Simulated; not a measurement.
TaN in space group P6/mmm (No. 191; Ta on 1a, Ta on 2d, N on 3f) at seven volumes, the unnamed program at the r²SCAN level (PAW), shape and atoms relaxed at each. One row is withheld.

```csv
V (Å³/atom),P (GPa)
10.466,34.22
10.811,21.00
11.156,?
11.501,-0.01
11.846,-8.29
12.191,-15.40
12.536,-21.45
```

Question: Fit the shown pressures and predict the withheld one.

Answer: P = (3/2)B₀(x^(7/2) − x^(5/2))[1 + (3/4)(B′ − 4)(x − 1)] with x = (V₀/V)^(2/3). Least squares on the six rows gives V₀ = 11.501 Å³/atom, B₀ = 298 GPa, B′ = 4.18. At V = 11.156, x = 1.0205 and P = 9.67 GPa. The run itself gave 9.67 GPa.

The workflow started from an entry of the Crystallography Open Database (COD), which files this formula under 5 space groups. This is an idealised model of hexagonal ε-TaN, with nitrogen held by symmetry on its special site. In the accepted structure of ε-TaN, the phase usual at ambient conditions, nitrogen sits off that site and the symmetry is lower, so the fit describes the idealised cell; the rock-salt form (space group No. 225) is a high-temperature phase, metastable at ambient conditions. The r²SCAN relaxation kept the symmetry of its start; its stability against distortions is not shown here. The run is not spin-polarised. Scalar-relativistic: spin–orbit coupling is off unless named, which matters more the heavier the elements.

Potentials: the later of the program's two PAW sets.
